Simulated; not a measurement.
**Eu3Br: balancing the decomposition**

Level of theory: DFT PBE, scalar-relativistic, plane waves, PAW. All cells share a 420 eV cutoff and Γ-centred k meshes spaced at most about 0.3 Å⁻¹ (about 0.25 or finer for metals, 2π included). Spin is collinear.

Energies over the elements count from the elements' standard structures at the same level, with no fitted energy shifts. The references include crystalline Br.

These are static total energies at zero pressure. The reference form of Br is held partly by dispersion forces, which this level lacks. The 4f shell of Eu is treated without a Hubbard U, which places its levels poorly. Another magnetic order may lie lower.

A trial structure of Eu3Br (reached from: Sb3Au type (Im-3m); relaxed: space group Im-3m (No. 229), a = 6.807 Å) has a formation energy of -0.236 eV/atom. At its composition the lowest mixture among the elements and 2 reference phases computed alike (others may be missing) consists of these:

| phase | source | ΔE_f (eV/atom) |
| --- | --- | --- |
| Eu (solid) | element | 0.000 |
| EuBr2 (P4/n) | Materials Project | -2.039 |

Task: Write the balanced decomposition and find its energy per atom, per formula unit and per mole of formula units.

Result: Balancing Eu and Br gives 2 Eu3Br → 5 Eu + EuBr2. The left side holds 8 atoms, and the products take 5/8 (Eu) and 3/8 (EuBr2) of them. The mixture therefore lies at 5/8 × (0.000) + 3/8 × (-2.039) = -0.765 eV/atom. The reaction energy is -0.765 − (-0.236) = -0.529 eV/atom. Times 4 atoms that is -2.116 eV per Eu3Br, and times 96.485 it is -204 kJ per mole of Eu3Br. Decomposition is downhill, so the trial structure is unstable against this mixture.
